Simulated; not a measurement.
## From formation energies to a reaction energy: ZnAuC4N4

The calculation used DFT PBE, scalar-relativistic, plane waves, PAW. All cells share a 420 eV cutoff and Γ-centred k meshes spaced at most about 0.3 Å⁻¹ (about 0.25 or finer for metals, 2π included). Spin is collinear in cells that carry moments; the others ran without spin or lost their moments.

Energies over the elements count from the elements' standard structures at the same level (N₂ as a molecule), with no fitted energy shifts.

Temperature and zero-point effects are left out. Spin–orbit coupling, which can matter for Au, is left out. The reference form of C is held partly by dispersion forces, which this level lacks. Another magnetic order may lie lower.

A trial structure of ZnAuC4N4 (reached from: two interpenetrating cyanide-bridged diamond nets; relaxed: space group P-43m (No. 215), a = 6.028 Å) has a formation energy of 0.543 eV/atom. At its composition the lowest mixture among the elements and 11 reference phases computed alike (known compounds that weren't computed, and may change it: ZnAu2C4N4) consists of these:

```
       phase             source  ΔE_f (eV/atom)
   C (solid)            element           0.000
    N2 (gas)            element           0.000
ZnAu (Pm-3m)  Materials Project          -0.214
```

Problem. Write the balanced decomposition and find its energy per atom, per formula unit and per mole of formula units.

Solution. Balancing Zn, Au, C and N gives ZnAuC4N4 → 4 C + 2 N2 + ZnAu. The left side holds 10 atoms, and the products take 4/10 (C), 4/10 (N2) and 2/10 (ZnAu) of them. The mixture therefore lies at 4/10 × (0.000) + 4/10 × (0.000) + 2/10 × (-0.214) = -0.043 eV/atom. The reaction energy is -0.043 − (0.543) = -0.586 eV/atom. Times 10 atoms that is -5.860 eV per ZnAuC4N4, and times 96.485 it is -565 kJ per mole of ZnAuC4N4. Decomposition is downhill, so the trial structure is unstable against this mixture. Entropy of the gas would favour the products further at finite temperature.
